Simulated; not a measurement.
Input:

Input:
```yaml
crystal:
  lattice:
    - [3.5508090373, 0.0, 0.0]
    - [-1.7754045187, 3.0750908303, 0.0]
    - [0.0, 0.0, 5.2025886917]
  atoms:
    - { symbol: Pt, position: [0.0, 0.0, 0.0] }
    - { symbol: S, position: [0.3333333333, 0.6666666667, 0.2355812579] }
    - { symbol: S, position: [0.6666666667, 0.3333333333, 0.7644187421] }
kpoints:
  mp_grid: { grid: [9, 9, 6] }
  band_path:
    path:
      - [[0.0, 0.0, 0.0], [0.5, 0.0, 0.0], [0.3333333333, 0.3333333333, 0.0], [0.0, 0.0, 0.0], [0.0, 0.0, 0.5], [0.5, 0.0, 0.5], [0.3333333333, 0.3333333333, 0.5], [0.0, 0.0, 0.5]]  # Γ-M-K-Γ-A-L-H-A
      - [[0.5, 0.0, 0.5], [0.5, 0.0, 0.0]]  # L-M
      - [[0.3333333333, 0.3333333333, 0.5], [0.3333333333, 0.3333333333, 0.0]]  # H-K
      - [VBM, CBM]
    npoints: 12
hamiltonian:
  xc: r2scan
  dispersion: d4
  pseudopotentials: { kind: paw }
scf:
  n_extra_bands: 8
  convergence: { dr2_threshold: 0.0000000001 }
  occupations: { method: fixed }
checkpoint: { write: static.run }
output:
  forces: true
  stress: true
  eigenvalues: true
  cutoff_correction: 700 eV
  dos:
    e_range: [-15.0, 12.0]
    de: 0.05
    nscf_kmesh: { grid: [14, 14, 8] }
    projected: { site_lists: { cell: [Pt, S] } }
```

Output (shortened):

```
Pseudopotential: Pt, paw, valence charge 18
Pseudopotential: S, paw, valence charge 6
Functional definition: r2SCAN
Crystal: 3 atoms, lattice volume = 56.807 Å³
Basis set: ecut = 500 eV, 1483 PW (Γ), exchange–correlation on 108×108×160 points (64 copies of the dense FFT grid, shifted against one another)
Bands: 23, of which v1, the nominal top of the filled ones, is band 15 counted from 1 (14 counted from 0)
Symmetry: 12 space group operations
Space group: P-3m1 (ITA 164), of the structure as read, at distance tolerance 3.8e-5 Å
k-points: 62 of 486
SCF iter   1: F=—  HF=-14350.186155 eV  |F-HF|=—  |Δ(HF+E_count)|=         —  Δρ=8.62e-3  dr2=3.97e-2  dr2_τ=8.56e-2  ethr=1.77e-3  ⟨swp⟩=5.0  Hψ=5997  notcnv=0  defer=372
preconditioner: auto → Resta (q_TF=auto, 2.453 Å⁻¹)
SCF iter   2: F=—  HF=-14350.220165 eV  |F-HF|=—  |Δ(HF+E_count)|=   3.40e-2  Δρ=5.25e-3  dr2=7.19e-3  dr2_τ=2.82e-3  ethr=1.32e-4  ⟨swp⟩=2.7  Hψ=2807  notcnv=0  defer=372
SCF iter   3: F=—  HF=-14350.220473 eV  |F-HF|=—  |Δ(HF+E_count)|=   3.08e-4  Δρ=2.96e-3  dr2=1.59e-3  dr2_τ=1.17e-4  ethr=2.40e-5  ⟨swp⟩=2.5  Hψ=1603  notcnv=0  defer=372
SCF iter   4: F=—  HF=-14350.221008 eV  |F-HF|=—  |Δ(HF+E_count)|=   5.35e-4  Δρ=2.59e-4  dr2=1.77e-5  dr2_τ=2.91e-6  ethr=5.31e-6  ⟨swp⟩=3.0  Hψ=2050  notcnv=0  defer=372
SCF iter   5: F=—  HF=-14350.221015 eV  |F-HF|=—  |Δ(HF+E_count)|=   7.50e-6  Δρ=5.36e-5  dr2=1.65e-6  dr2_τ=1.42e-7  ethr=5.89e-8  ⟨swp⟩=2.9  Hψ=2358  notcnv=0  defer=188
SCF iter   6: F=—  HF=-14350.221020 eV  |F-HF|=—  |Δ(HF+E_count)|=   5.00e-6  Δρ=9.79e-6  dr2=4.81e-8  dr2_τ=3.52e-9  ethr=5.49e-9  ⟨swp⟩=2.0  Hψ=1866  notcnv=0  defer=183
SCF iter   7: F=—  HF=-14350.221020 eV  |F-HF|=—  |Δ(HF+E_count)|=   3.57e-8  Δρ=1.96e-6  dr2=1.93e-9  dr2_τ=2.11e-10  ethr=1.60e-10  ⟨swp⟩=2.0  Hψ=1912  notcnv=0  defer=183
SCF iter   8: F=-14350.221020 eV  HF=-14350.221020 eV  |F-HF|=2.91e-11  |Δ(HF+E_count)|=   1.28e-9  Δρ=3.33e-7  dr2=5.13e-11  dr2_τ=5.88e-12  ethr=1.00e-12  ⟨swp⟩=9.3  Hψ=8587  notcnv=0
SCF 1 converged in 8 iterations: F = -14350.221020 eV  dr2 = 5.13e-11
NSCF: frozen V_eff on 34 k-points
NSCF: frozen V_eff on 34 k-points
NSCF: frozen V_eff on 34 k-points
NSCF: frozen V_eff on 34 k-points
NSCF: frozen V_eff on 34 k-points
NSCF: frozen V_eff on 7 k-points
NSCF: frozen V_eff on 14 k-points
NSCF: frozen V_eff on 34 k-points
NSCF: frozen V_eff on 17 k-points
NSCF: frozen V_eff on 24 k-points
NSCF: frozen V_eff on 34 k-points
NSCF: frozen V_eff on 3 k-points
NSCF: frozen V_eff on 11 k-points
NSCF: frozen V_eff on 28 k-points
NSCF: frozen V_eff on 20 k-points
NSCF: frozen V_eff on 18 k-points
NSCF: frozen V_eff on 19 k-points
NSCF: frozen V_eff on 11 k-points
NSCF: frozen V_eff on 2 k-points
NSCF: frozen V_eff on 124 k-points
NSCF: frozen V_eff on 168 k-points
SCF converged after 8 iterations
Free energy (F): -14350.221020 eV
Harris-Foulkes:  -14350.221020 eV  (|F-HF|=2.91e-11)
Internal energy: -14350.221020 eV  (E = F + TS)
E sigma→0 (E₀):  -14350.221020 eV
Estimated correction to a cutoff of 700 eV: -0.003276 eV
Fermi energy:    10.013952 eV
--- Per-component energies (eV) ---
  E_band       = -358.102916
  E_kinetic    = 849.588222
  E_local      = -3178.854671  (includes V_loc(G=0)·N_el)
  E_nonlocal   = 256.704263
  E_hartree    = 1258.639088
  E_xc         = -433.450855
  E_vxc        = -526.500895  (∫ρ·V_xc dr)
  E_paw        = -10697.898711  (= ΣΔE_a)
  E_vpaw       = -306.777096  (= ΣTr[D̂ρ^β])
  E_aug_tail   = 0.000161  (compensation charges beyond the density's cutoff)
  E_vtau       = 30.458836  (kinetic-family band-sum trace: ∫τ·v_τ [+ j·A + Jᵃ·Aᵃ] dr)
  E_ewald      = -2404.031861
  E_disp       = -0.465627  (pairwise vdW)
  E_core_change = -0.451028  (= ΣΔE_core)
  E_smearing   =  0.000000  (= −TS)
  E_closure    = 0.000000  (closes the sum)
  Σ components = -14350.221020   (vs F -14350.221020, Δ=0.00e0)
  [band-id]    e_kinetic+e_local+e_nonlocal+2·e_hartree+e_vxc+e_vpaw+e_augmentation_tail+e_vtau = -358.103005   (vs E_band -358.102916, Δ=-8.89e-5)
--- Forces (eV/Å), atoms counted from 1 ---
  atom   1  Pt     0.00000000     0.00000000     0.00000000
  atom   2  S      0.00000000     0.00000000     0.00103668
  atom   3  S      0.00000000     0.00000000    -0.00103668
  max |Σ_I F_I| component: 2.31e-18 eV/Å
--- Stress (GPa, compression-positive) ---
       -0.000258       0.000000       0.000000
        0.000000      -0.000258       0.000000
        0.000000       0.000000       0.002054
  P = ⅓ Tr σ = 0.0005 GPa (0.005 kbar)
--- Band table (eV; the first three rows and the last of 62) ---
  k-point 0: bands = ["-91.3918", "-44.9991", "-44.9991", "-44.9022", "-5.6219", "-2.7700", "3.1446", "3.4199", "3.4199", "6.2012", "6.2012", "8.0540", "9.0384", "9.0384", "10.0140", "12.4779", "12.4779", "15.4114", "16.1324", "18.6184", "18.6184", "22.7668", "23.3327"]
  k-point 1: bands = ["-91.3918", "-44.9991", "-44.9991", "-44.9022", "-5.5552", "-2.9371", "3.4175", "3.4252", "3.4252", "6.1966", "6.1966", "7.9908", "8.9861", "8.9861", "9.7091", "12.5904", "12.5904", "15.5171", "16.5651", "18.5621", "18.5621", "22.1108", "22.6778"]
  k-point 2: bands = ["-91.3918", "-44.9990", "-44.9990", "-44.9022", "-5.4000", "-3.2756", "3.4359", "3.4359", "4.0183", "6.1876", "6.1876", "7.7533", "8.8867", "8.8867", "9.1922", "12.8200", "12.8200", "15.8648", "17.3435", "18.4177", "18.4177", "20.9860", "21.9793"]
  k-point 61: bands = ["-91.3913", "-45.0157", "-45.0157", "-44.8986", "-3.4518", "-3.4518", "3.7390", "3.7390", "3.8052", "5.7440", "5.7440", "6.4471", "6.6114", "8.1782", "8.1782", "12.3355", "12.3355", "17.5254", "18.4983", "18.4983", "18.5553", "21.2641", "21.2641"]
```

Cost: about 60 core-seconds (a rough figure) on shared cores.

The cell was relaxed with r²SCAN+D4 under the symmetry of its start. The run is not spin-polarised. Scalar-relativistic: spin–orbit coupling is off unless named, which matters more the heavier the elements.

Potentials: the later of the program's two PAW sets.

The program is a plane-wave DFT code.
